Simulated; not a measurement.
## Settings compared: NiOs2

The input file (plane waves):

```yaml
crystal:
  lattice:
    - [0.0, 3.348761, 3.348761]
    - [3.348761, 0.0, 3.348761]
    - [3.348761, 3.348761, 0.0]
  atoms:
    - { symbol: Ni, position: [0.0, 0.0, 0.0] }
    - { symbol: Ni, position: [0.25, 0.25, 0.25] }
    - { symbol: Os, position: [0.625, 0.625, 0.625] }
    - { symbol: Os, position: [0.125, 0.625, 0.625] }
    - { symbol: Os, position: [0.625, 0.625, 0.125] }
    - { symbol: Os, position: [0.625, 0.125, 0.625] }
  symmetry: { tolerance: 0.0003 }
kpoints:
  mp_grid: { grid: [5, 5, 5], shift: [0, 0, 0] }
magnetization:
  spin_polarized: false
scf:
  occupations: { method: fermi_dirac }
hamiltonian:
  pseudopotentials: { kind: paw }
  xc: pbe
basis:
  ecutwfc: 420
output:
  forces: true
  stress: true
  eigenvalues: true
```

Run with:

```bash
dft run input.yaml --threads 1 --pin off --max-ram 2560MiB --backend cpu --events-out ev --progress --plain --runs-dir out
```

Origin of the cell: a known structure type with other elements, at an estimated volume, so it need not be a known compound.

The smearing width isn't typed, so it takes its default of 0.1 eV.

Output of this run (shortened):

```
Pseudopotentials: kind: paw
Pseudopotential: Ni, paw, valence charge 18, recommended cutoff 420 eV (normal), Ni.paw
Pseudopotential: Os, paw, valence charge 16, recommended cutoff 420 eV (normal), Os.paw
Functional definition: PBE
  exchange = pbe_x(kappa = kappa, mu = beta*pi^2/3)
  correlation = pbe_c(beta = beta)
Crystal: 6 atoms, lattice volume = 75.107 Å³
Basis set: ecut = 420 eV, 1459 PW (Γ), exchange–correlation on 64×64×64 points (8 copies of the dense FFT grid, shifted against one another)
Bands: 60, of which v1, the nominal top of the filled ones, is band 50 counted from 1 (49 counted from 0)
Symmetry: 48 space group operations
Space group: Fd-3m (ITA 227), of the structure as read, at distance tolerance 1.3e-3 Å
k-points: 10 of 125
[… 4 lines left out …]
Initial density: superposition of atomic densities (neutral atoms: chi_scale 0, normalization atom), corrected by the library's trained network
Functional: x = pbe(κ = 0.804, μ = 0.219515), c = pbe(β = 0.066725)
SCF iter   1: F=—  HF=-57208.744935 eV  Δρ=8.54e-3  dr2=3.95e-2  defer=1
SCF iter   2: F=—  HF=-57208.744071 eV  Δρ=3.16e-3  dr2=4.56e-3  defer=1
SCF iter   3: F=—  HF=-57208.744029 eV  Δρ=8.80e-4  dr2=4.44e-4  defer=1
SCF iter   4: F=—  HF=-57208.744042 eV  Δρ=2.04e-4  dr2=1.61e-5  defer=1
SCF iter   5: F=—  HF=-57208.744051 eV  Δρ=3.87e-5  dr2=7.55e-7  defer=1
SCF iter   6: F=—  HF=-57208.744051 eV  Δρ=1.36e-5  dr2=1.22e-7
SCF iter   7: F=-57208.744051 eV  HF=-57208.744051 eV  Δρ=3.46e-6  dr2=8.85e-9
SCF 1 converged in 7 iterations: F = -57208.744051 eV  dr2 = 8.85e-9
SCF converged after 7 iterations
Free energy (F): -57208.744051 eV
Harris-Foulkes:  -57208.744051 eV  (|F-HF|=7.04e-9)
Internal energy: -57208.481135 eV  (E = F + TS)
E sigma→0 (E₀):  -57208.612593 eV
Entropy (-TS):   -0.262916 eV (-43.819 meV/atom)
Fermi energy:    25.134794 eV
--- Per-component energies (eV) ---
  E_band       = -677.666635
  E_kinetic    = 2854.077384
  E_local      = -10315.698594  (includes V_loc(G=0)·N_el)
  E_nonlocal   = 1286.482546
  E_hartree    = 4389.400127
  E_xc         = -1246.058108
  E_vxc        = -1367.843937  (∫ρ·V_xc dr)
  E_paw        = -39322.859176  (= ΣΔE_a)
  E_vpaw       = -1913.481053  (= ΣTr[D̂ρ^β])
  E_aug_tail   = 0.000807  (compensation charges beyond the density's cutoff)
  E_ewald      = -14853.826122
  E_smearing   = -0.262916  (= −TS)
  Σ components = -57208.744051   (vs F -57208.744051, Δ=0.00e0)
--- Forces (eV/Å), atoms counted from 1 ---
  atom   1  Ni    -0.000000     0.000000     0.000000
  atom   2  Ni    -0.000000     0.000000    -0.000000
  atom   3  Os     0.000000    -0.000000    -0.000000
  atom   4  Os     0.000000    -0.000000     0.000000
  atom   5  Os     0.000000    -0.000000     0.000000
  atom   6  Os     0.000000    -0.000000     0.000000
  max |Σ_I F_I| component: 3.01e-17 eV/Å
--- Stress (GPa, compression-positive) ---
       78.719319       0.000000      -0.000000
       -0.000000      78.719319      -0.000000
       -0.000000       0.000000      78.719319
  P = ⅓ Tr σ = 78.7193 GPa (787.193 kbar)
```

The same input was run again with these changes:

1. `scf.algorithm` default → density_mixing; `scf.n_extra_bands` default → 32; `hamiltonian.pseudopotentials` { kind: paw } → { kind: nc }
2. `basis.ecutwfc` 420 → "33.1 Ry"; typed moments: none
3. `hamiltonian.xc` pbe → r2scan
4. `magnetization` { spin_polarized: false } → { spin_polarized: true, spin_orbit: true }; `hamiltonian.pseudopotentials` { kind: paw } → { kind: nc }; `scf.max_iter` default → 60; typed moments: none

| run | end | SCF iterations | P (GPa) | max force component (eV/Å) | moment (μB) | ΔE(σ→0) (meV/atom) |
| --- | --- | --- | --- | --- | --- | --- |
| base | converged | 7 | 78.72 | 0.000 | – | 0 |
| 1 | converged | 13 | 57.13 | 0.000 | – | – |
| 2 | converged | 7 | 78.72 | 0.000 | – | -1.00 |
| 3 | converged | 10 | 71.32 | 0.000 | – | – |
| 4 | input refused | 0 | – | – | – | – |

Energies are compared only where functional, datasets, charge and starting cell are the same.

Caveats of the base run: no spin polarisation, so a magnetic state may lie lower; no spin-orbit coupling, though heavy elements are present; the given cell is far from equilibrium, with atoms too close or a volume far off; the k mesh is coarse if the cell is a metal.

Run 1: the cutoff lies below the datasets' advice.
Run 3: the cutoff lies below the datasets' advice.

The base run took 3.4 s on 1 thread of Arm Neoverse V1, with other jobs on the host, peak memory 0.35 GiB, from the program's own first density.
